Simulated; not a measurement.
A starting guess for CoNbS2:

```yaml
crystal:
  lattice:
    - [3.33000, 0.00000, 0.00000]
    - [-1.66500, 2.88386, 0.00000]
    - [0.00000, 0.00000, 12.46894]
  atoms:
    - { symbol: S, position: [0.33333, 0.66667, 0.62564] }
    - { symbol: Nb, position: [0.00000, 0.00000, 0.75000] }
    - { symbol: S, position: [0.33333, 0.66667, 0.87436] }
    - { symbol: Co, position: [0.00000, 0.00000, 0.00000], spin: 2.5 }
    - { symbol: S, position: [0.66667, 0.33333, 0.12564] }
    - { symbol: Nb, position: [0.00000, 0.00000, 0.25000] }
    - { symbol: S, position: [0.66667, 0.33333, 0.37436] }
    - { symbol: Co, position: [0.00000, 0.00000, 0.50000], spin: 2.5 }
```

Task: What pressure and largest force component does PBE+D3(BJ) in a plane-wave PAW code find here?

Result: -3.8 GPa and 1.22 eV/Å.

Task: Cell and atoms are relaxed under the start's symmetry. What changes?

Result: The volume shrinks by 9.8 % and the energy changes by -157 meV/atom; space group P6_3/mmc. Structure at the end of this first relaxation, on a coarse k-mesh:
```yaml
crystal:
  lattice:
    - [3.30824, 0.00000, 0.00000]
    - [-1.65412, 2.86502, 0.00000]
    - [0.00000, 0.00000, 11.40149]
  atoms:
    - { symbol: S, position: [0.33333, 0.66667, 0.60993] }
    - { symbol: Nb, position: [0.00000, 0.00000, 0.75000] }
    - { symbol: S, position: [0.33333, 0.66667, 0.89007] }
    - { symbol: Co, position: [0.00000, 0.00000, 0.00000] }
    - { symbol: S, position: [0.66667, 0.33333, 0.10993] }
    - { symbol: Nb, position: [0.00000, 0.00000, 0.25000] }
    - { symbol: S, position: [0.66667, 0.33333, 0.39007] }
    - { symbol: Co, position: [0.00000, 0.00000, 0.50000] }
```

The cell is a constructed one: a structure type filled with these elements; neither database checked (COD, Materials Project) lists it. Its standing as an ambient phase is unchecked. The cell was relaxed with PBE+D3(BJ) under the symmetry of its start; its stability against distortions is not shown here. The workflow began spin-polarised and lost its moments.

Potentials: the later of the program's two PAW sets.
